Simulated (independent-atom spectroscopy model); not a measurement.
# X-ray fluorescence of ZrO₂

Material: ZrO₂, density 5.68 g/cm³ (nominal value). Calculated with the Sherman equation for a thick sample under monochromatic light: primary fluorescence only, ideal detector. Only a fixed set of main lines is modelled (Kα, Kβ; from Sc Lℓ, Lη, Lα, Lβ1-4,6,15, Lγ1-3; from Gd Mα and Mβ, which are rough), and Siegbahn partners within 80 eV are merged at their weighted mean. Lines under 1 keV or 0.3 % are left out.

Input settings:

```yaml
task: "xrf"
elements: ["Zr", "O"]
counts: [1, 2]
density: 5.68   # g/cm^3
photon_energy: 22.163   # keV
incidence_angle: 30   # deg
take_off_angle: 60   # deg
```

Conditions: 22.163 keV photons, incidence 30°, take-off 60° from the surface.

```tsv
energy (keV)	assignment	relative intensity	depth (μm)
2.042	Zr Lα1,2	0.63	1.9
2.124	Zr Lβ1	0.31	2.1
15.691	Zr Kα2	52.1	17
15.775	Zr Kα1	100.0	17
17.662	Zr Kβ1,3	26.2	18
17.969	Zr Kβ2	3.8	18
```

The depth is the 1/e sampling depth of each line in this geometry.

No peak is listed for O: its lines are not excited, lie outside the range or fall under the cut.
